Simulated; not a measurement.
With the unnamed program at the PBE level (PAW), InGaP2 in the trigonal phase (R3m; In on 3a, Ga on 3a, P on 3a, P on 3a) relaxes to a = 4.053 Å, c = 19.934 Å. In has 4 nearest neighbours from 2.53 Å (tetrahedral); Ga has 4 nearest neighbours from 2.38 Å (tetrahedral); P on 3a has 4 nearest neighbours from 2.38 Å (tetrahedral); P on 3a has 4 nearest neighbours from 2.45 Å (tetrahedral). Its formation energy from the elements is -0.30 eV/atom, with no fitted shifts.

It is gapped at this level: 0.53 eV (direct). The valence maximum lies at Γ and the conduction minimum at Γ. Electrons at the band edge weigh 0.057, 0.057, 0.083 mₑ (principal values).

The bulk modulus is 65.5 GPa.

The first step of the workflow began from a Materials Project structure, measured or hypothetical; the Crystallography Open Database copy checked does not list it. With In and Ga taken as one species the cell has the higher symmetry F-43m, so it may be an ordered model of a mixed-site phase. Its standing as an ambient phase is unchecked. The PBE relaxation kept the symmetry of its start; whether a distortion lowers the energy is not shown. The references are the lowest solids computed at this level, not always the standard phases. Scalar-relativistic: spin–orbit coupling is off unless named, which matters more the heavier the elements.

Potentials: the later of the program's two PAW sets.
